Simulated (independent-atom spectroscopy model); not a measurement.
**Simulated characterisation of Nb₃B₂**

Density 7.754 g/cm³ (from a DFT-relaxed cell); formula mass 300 g/mol; mass fractions Nb 92.8 %, B 7.2 %.

**Photoelectron survey.** Simulated survey. Each area is atoms × Dirac-Hartree-Slater cross section × dipole angular factor (unpolarised light) × TPP-2M mean free path, with flat transmission and tabulated elemental binding energies, so there are no chemical shifts. The TPP-2M gap parameter is set to 0, which shortens the paths if the solid is an insulator. At this photon energy non-dipole terms are ignored and TPP-2M is extrapolated. Listed are full shells bound by more than 14 eV, with kinetic energy above 150 eV and area above 1 % of the strongest (a doublet is listed only if both partners pass the cuts on binding and kinetic energy, and then whole if its stronger partner passes 1 %); Auger lines and the 2s levels of N, O and F are left out, and shallow levels are bands in real solids.

Conditions: photon energy 9251.7 eV, 60° between source and analyser.

Peaks as binding energy (eV) (assignment, relative intensity): 30.8 (Nb 4p3/2, 2.7), 32.6 (Nb 4p1/2, 1.5), 56.4 (Nb 4s, 3.8), 202.3 (Nb 3d5/2, 2.3), 205.0 (Nb 3d3/2, 1.6), 360.6 (Nb 3p3/2, 18.7), 376.1 (Nb 3p1/2, 10.6), 466.6 (Nb 3s, 22.3), 2371.0 (Nb 2p3/2, 100.0), 2465.0 (Nb 2p1/2, 56.3), 2698.0 (Nb 2s, 98.8).

**X-ray fluorescence.** Simulated primary fluorescence of a thick homogeneous sample (Sherman equation, xraylib cascade cross sections); no secondary enhancement or detector response. Only a fixed set of main lines is modelled (Kα, Kβ; from Sc Lℓ, Lη, Lα, Lβ1-4,6,15, Lγ1-3; from Gd Mα and Mβ, which are rough), and Siegbahn partners within 80 eV are merged at their weighted mean. Lines under 1 keV or 0.3 % are left out.

Conditions: 30 keV photons, incidence 90°, take-off 30° from the surface.

```
energy (keV)  assignment  relative intensity  depth (μm)
      16.521      Nb Kα2                51.9          20
      16.615      Nb Kα1               100.0          21
      18.617    Nb Kβ1,3                30.1          25
      18.952      Nb Kβ2                 4.6          25
```

The depth is the 1/e sampling depth of each line in this geometry.

**Core-loss edges.** Simulated for a thin specimen: atoms × partial cross section (first Born approximation, Dirac-Hartree-Slater continuum), single scattering, no white lines or giant resonances. Listed are K, p, d and f edges from 35 to 3200 eV; where a pair is split by more than 0.35 of the window only the lower edge is given, and overlap of windows is ignored.

Conditions: 300 keV beam, collection semi-angle 50 mrad, window 100 eV.

| edge (eV) | assignment | relative intensity | cross section (b) |
| --- | --- | --- | --- |
| 188 | B K | 23.8 | 11400 |
| 202 | Nb M4,5 | 100.0 | 32100 |
| 361 | Nb M2,3 | 13.8 | 4430 |
| 2371 | Nb L3 | 0.50 | 161 |

**Electron-excited X-ray lines.** Line intensities are computed for a thin foil, without absorption or detector efficiency. Only a fixed set of main lines is modelled (Kα, Kβ; from Sc Lℓ, Lη, Lα, Lβ1-4,6,15, Lγ1-3; from Gd Mα and Mβ, which are rough), and Siegbahn partners within 80 eV are merged at their weighted mean. Lines under 0.5 % are left out.

Conditions: 300 keV beam, spectrum up to 10 keV.

```csv
energy (keV),assignment,relative intensity
0.183,"B Kα1,2",17.9
1.902,Nb Lℓ,3.8
1.996,Nb Lη,1.1
2.166,"Nb Lα1,2",100.0
2.257,Nb Lβ1,35.9
2.312,Nb Lβ6,0.64
2.329,"Nb Lβ3,4",8.2
2.367,"Nb Lβ2,15",2.4
2.462,Nb Lγ1,0.89
2.664,"Nb Lγ2,3",1.2
```
